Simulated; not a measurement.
A starting guess for Al2Cu:

```xyz
6
Lattice="0.0000 4.2400 4.2950 2.4800 0.0000 4.2950 2.4800 4.2400 0.0000" Properties=species:S:1:pos:R:3 pbc="T T T"
Cu     3.7200     6.3600     6.4425
Cu     1.2400     2.1200     2.1475
Al     2.4800     4.2400     1.4317
Al     2.4800     4.2400     7.1583
Al     2.4800     2.8267     4.2950
Al     2.4800     5.6533     4.2950
```

Task: What pressure and largest force component does the unnamed program at the r²SCAN level (PAW) find here?

Result: -4.1 GPa and 0.30 eV/Å.

Task: Cell and atoms are relaxed under the start's symmetry. What changes?

Result: The volume shrinks by 4.4 % and the energy changes by -19 meV/atom; space group I4/mcm (from Fmmm). Structure at the end of this first relaxation, on a 9×9×9 k-mesh:
```xyz
6
Lattice="0.0000 4.2526 4.2527 2.3883 0.0000 4.2527 2.3883 4.2526 0.0000" Properties=species:S:1:pos:R:3 pbc="T T T"
Cu     3.5824     6.3789     6.3790
Cu     1.1941     2.1263     2.1263
Al     2.3883     4.2526     1.3508
Al     2.3883     4.2526     7.1545
Al     2.3883     2.9018     4.2527
Al     2.3883     5.6034     4.2527
```

The cell was relaxed with r²SCAN under the symmetry of its start. No spin polarisation was allowed.

Potentials: the later of the program's two PAW sets.
